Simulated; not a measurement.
SiTe:
```yaml
crystal:
  lattice:
    - [4.91792, 0.00000, 0.00000]
    - [0.00000, 4.91792, 0.00000]
    - [0.00000, 0.00000, 3.93429]
  atoms:
    - { symbol: Si, position: [0.00000, 0.50000, 0.33068] }
    - { symbol: Si, position: [0.50000, 0.00000, 0.66932] }
    - { symbol: Te, position: [0.50000, 0.50000, 0.00000] }
    - { symbol: Te, position: [0.00000, 0.00000, 0.00000] }
```

Relaxed with plane-wave PAW LDA. Indices refer to the conventional cell of P4/nmm, a = b = 4.918 Å, c = 3.934 Å, α = β = γ = 90.00°.

Question: Simulate the powder diffraction pattern (Cu Kα, λ = 1.54184 Å; lines above 1 %) up to 2θ = 90°.

Answer: Simulated powder pattern, Cu Kα, λ = 1.54184 Å (kinematic, ideal powder, no thermal factors, no anomalous dispersion; the 30 strongest lines at most, above 1 %, up to 2θ = 90°):

```csv
2θ (°),d (Å),I/Imax (%),hkl
22.60,3.934,46,(001)
25.62,3.477,50,(110)
29.07,3.072,5.5,(101)
34.42,2.606,100,(111)
36.54,2.459,52,(200)
43.40,2.085,33,(201)
46.15,1.967,6.8,(002)
47.35,1.920,2.6,(211)
49.93,1.826,1.0,(102)
52.64,1.739,18,(220)
53.52,1.712,28,(112)
57.99,1.590,14,(221)
59.43,1.555,9.7,(310)
60.25,1.536,12,(202)
63.44,1.466,1.0,(212)
64.42,1.446,32,(311)
72.01,1.311,3.5,(003)
72.56,1.303,7.0,(222)
77.66,1.229,5.7,(400)
77.84,1.227,4.4,(113)
78.38,1.220,18,(312)
82.13,1.174,5.1,(401)
83.37,1.159,1.9,(330)
83.55,1.157,9.5,(203)
87.79,1.112,7.0,(331)
89.02,1.100,8.3,(420)
```

The start of the workflow was typed in or built on a structure type; neither database checked (COD, Materials Project) lists it. Its standing as an ambient phase is unchecked. The LDA relaxation kept the symmetry of its start; whether a distortion lowers the energy is not shown. The volume moved by -20 % from the start of the relaxation. Its formation energy is positive at this level, so the cell may be metastable or incomplete. A crystal of weakly bound layers computed without a dispersion correction: the cell and the soft elastic constants depend strongly on that. Spin–orbit coupling is left out wherever it is not named.

Potentials: the earlier of the program's two PAW sets. The files were generated under PBE; for other functionals the program regenerates the frozen cores, and for LDA and PBEsol the local potential too.
